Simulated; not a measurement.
CuI:
```yaml
crystal:
  lattice:
    - [4.18701, 0.00000, 0.00000]
    - [-2.09351, 3.62606, 0.00000]
    - [0.00000, 0.00000, 6.89761]
  atoms:
    - { symbol: Cu, position: [0.66667, 0.33333, 0.87373] }
    - { symbol: Cu, position: [0.33333, 0.66667, 0.37373] }
    - { symbol: I, position: [0.66667, 0.33333, 0.50127] }
    - { symbol: I, position: [0.33333, 0.66667, 0.00127] }
```

Relaxed with PBEsol. Independent-particle spectrum: no excitons, no local fields, no scissors shift; 0.1 eV broadening; ε₁ of the summed bands alone.

**Question.** Tabulate the dielectric function from plane-wave PAW PBEsol.

**Answer.** 

| E (eV) | ε₁ xx | ε₂ xx | ε₁ zz | ε₂ zz |
|---|---|---|---|---|
| 0.0 | 6.85 | 0.00 | 6.98 | 0.00 |
| 0.3 | 6.88 | 0.00 | 7.01 | 0.00 |
| 0.6 | 6.98 | 0.00 | 7.11 | 0.00 |
| 0.9 | 7.18 | 0.00 | 7.31 | 0.00 |
| 1.2 | 7.71 | 0.14 | 7.75 | 0.02 |
| 1.5 | 7.71 | 0.74 | 8.08 | 0.74 |
| 1.8 | 7.70 | 0.86 | 8.00 | 1.02 |
| 2.1 | 7.92 | 0.94 | 8.12 | 1.16 |
| 2.4 | 8.38 | 1.04 | 8.44 | 1.30 |
| 2.7 | 9.40 | 1.40 | 9.03 | 1.52 |
| 3.0 | 9.49 | 2.93 | 10.18 | 2.00 |
| 3.3 | 9.85 | 4.28 | 12.29 | 5.08 |
| 3.6 | 10.00 | 5.28 | 8.49 | 7.36 |
| 3.9 | 7.70 | 8.56 | 7.15 | 7.28 |
| 4.2 | 6.53 | 6.98 | 6.44 | 6.92 |
| 4.5 | 4.71 | 6.45 | 4.86 | 7.22 |
| 4.8 | 6.08 | 5.36 | 6.05 | 6.29 |
| 5.1 | 7.30 | 8.04 | 6.93 | 9.42 |
| 5.4 | 2.23 | 8.81 | 1.20 | 8.93 |
| 5.7 | 3.18 | 7.06 | 2.57 | 6.53 |
| 6.0 | 2.96 | 6.09 | 3.15 | 5.43 |
| 6.3 | 5.31 | 7.05 | 5.50 | 7.17 |
| 6.6 | 3.84 | 11.12 | 2.78 | 10.26 |
| 6.9 | -0.44 | 11.16 | 0.41 | 11.20 |
| 7.2 | -3.28 | 7.96 | -3.06 | 7.30 |
| 7.5 | -2.81 | 5.47 | -1.75 | 5.32 |
| 7.8 | -1.17 | 4.03 | -0.72 | 4.60 |
| 8.1 | -0.17 | 5.14 | -0.49 | 6.01 |
| 8.4 | -1.47 | 5.21 | -2.31 | 5.38 |
| 8.7 | -1.62 | 4.63 | -1.89 | 4.46 |
| 9.0 | -2.05 | 3.91 | -2.02 | 3.92 |
| 9.3 | -1.76 | 3.85 | -2.16 | 4.19 |
| 9.6 | -2.37 | 3.42 | -2.69 | 3.24 |
| 9.9 | -2.12 | 2.54 | -2.42 | 2.21 |
| 10.2 | -1.70 | 2.09 | -1.78 | 1.74 |
| 10.5 | -1.48 | 2.08 | -1.40 | 1.81 |
| 10.8 | -1.39 | 1.87 | -1.23 | 1.72 |
| 11.1 | -1.33 | 1.76 | -1.16 | 1.66 |
| 11.4 | -1.21 | 1.48 | -1.15 | 1.48 |
| 11.7 | -1.01 | 1.33 | -0.88 | 1.31 |
| 12.0 | -0.93 | 1.39 | -1.00 | 1.52 |

**Question.** From ε at 3.2 eV (xx: 9.94 + 3.56i), find n, k, the normal reflectivity and the absorption coefficient.

**Answer.** n = 3.20, k = 0.556, R = 29 %, α = 2kE/ħc = 180000 cm⁻¹.

With all bands, ε∞ without local fields is 6.99 (xx = yy), 7.12 (zz). DFPT, with local fields, gives 6.50 (xx = yy), 6.66 (zz).

Space group P6_3mc (wurtzite). The first step of the workflow began from a Materials Project structure, measured or hypothetical; the Crystallography Open Database files this formula in space group No. 186, but the cells were not matched. It is not the phase usual at ambient conditions (space group No. 216). Symmetry was held in the PBEsol relaxation; whether a distortion lowers the energy is not shown. No spin polarisation was allowed. Spin–orbit coupling is left out wherever it is not named.

Potentials: the later of the program's two PAW sets.
